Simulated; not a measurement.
AlN:
```
AlN
1.0
    0.00000     2.01888     2.01888
    2.01888     0.00000     2.01888
    2.01888     2.01888     0.00000
Al N
1 1
Direct
  0.00000   0.00000   0.00000
  0.50000   0.50000   0.50000
```

Relaxed with r²SCAN.

Problem. Give charges and volumes of the independent atoms from Bader basins, plane-wave PAW r²SCAN.

Solution. 

```csv
atom,Bader charge (e),Bader volume (Å³)
Al1,+2.54,3.2
N2,-2.54,13.2
```

Space group Fm-3m (rock salt). This is a known high-pressure phase of the composition, computed here at zero pressure and temperature. The cell was relaxed with r²SCAN under the symmetry of its start; its stability against distortions is not shown here. The volume moved by -16 % from the start of the relaxation, an orthorhombic cell that turned into rock salt.

Potentials: the later of the program's two PAW sets.
